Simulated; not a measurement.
GaIr (nearly CsCl type, P4/mmm) under volume change, the unnamed program at the r²SCAN level (PAW), shape and atoms relaxed at each volume.

| V (Å³/atom) | E − E(relaxed) (meV/atom) | P (GPa) |
|---|---|---|
| 12.615 | 100.2 | 28.84 |
| 13.031 | 40.6 | 17.43 |
| 13.447 | 10.1 | 8.01 |
| 13.862 | 0.0 | 0.00 |
| 14.278 | 8.9 | -6.69 |
| 14.694 | 33.8 | -12.28 |
| 15.110 | 71.9 | -16.95 |

### Question
What does a third-order Birch–Murnaghan fit to the pressures give for V₀, B₀ and B′?

### Answer
V₀ = 13.86 Å³/atom, B₀ = 243 GPa, B′ = 4.9.

The cell is a constructed one: a structure type filled with these elements; the Crystallography Open Database files this formula in space group No. 221, but the cells were not matched. Whether it is the stable phase at ambient conditions was not checked. The relaxed cell is a CsCl type stretched along c (a = 2.979 Å, c = 3.125 Å), and the larger volumes keep this stretch. At the two smallest volumes the cell relaxes to a nearly cubic shape (a = 2.934 Å, c = 2.931 Å at the smallest), so the fit spans a change of shape. The energies there lie lower than the pressures along the stretched branch would give, so the two shapes are separate minima and a fit to the energies would differ somewhat. The cubic shape was not run at the relaxed volume and may be the lower one there too. Symmetry was held in the r²SCAN relaxation; whether a distortion lowers the energy is not shown. The run is not spin-polarised. Spin–orbit coupling is left out wherever it is not named.

Potentials: the earlier of the program's two PAW sets. The files were generated under PBE; for other functionals the program regenerates the frozen cores, and for LDA and PBEsol the local potential too.
